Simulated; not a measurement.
Data:

Rb₂P₂Pd:
```cif
data_P4Pd2Rb4
_chemical_formula_sum 'Rb4 P4 Pd2'
_space_group_name_H-M_alt 'P 1'
_space_group_IT_number 1
_cell_length_a 7.97920
_cell_length_b 7.97920
_cell_length_c 6.04097
_cell_angle_alpha 90.000
_cell_angle_beta 90.000
_cell_angle_gamma 131.138
loop_
_space_group_symop_operation_xyz
  'x, y, z'
loop_
_atom_site_label
_atom_site_type_symbol
_atom_site_fract_x
_atom_site_fract_y
_atom_site_fract_z
_atom_site_occupancy
Rb1 Rb 0.78827 0.21173 0.25000 1
Rb2 Rb 0.21173 0.78827 0.75000 1
Rb3 Rb 0.41983 0.58017 0.25000 1
Rb4 Rb 0.58017 0.41983 0.75000 1
P1 P 0.94163 0.73010 0.25000 1
P2 P 0.05837 0.26990 0.75000 1
P3 P 0.73010 0.94163 0.75000 1
P4 P 0.26990 0.05837 0.25000 1
Pd1 Pd 0.00000 0.00000 0.00000 1
Pd2 Pd 0.00000 0.00000 0.50000 1
```

This is the r²SCAN-relaxed structure.

Problem. All from r²SCAN (plane waves, PAW), unless another level is named. Give the Bader charges.

Solution. Rb +0.76 to +0.78, P -0.66, Pd -0.22 e.

Space group Cmcm. The first step of the workflow began from a Materials Project structure, measured or hypothetical; the Crystallography Open Database copy checked does not list it. Whether it is the stable phase at ambient conditions was not checked. Symmetry was held in the r²SCAN relaxation; its stability against distortions is not shown here. No spin polarisation was allowed.

Potentials: the later of the program's two PAW sets.
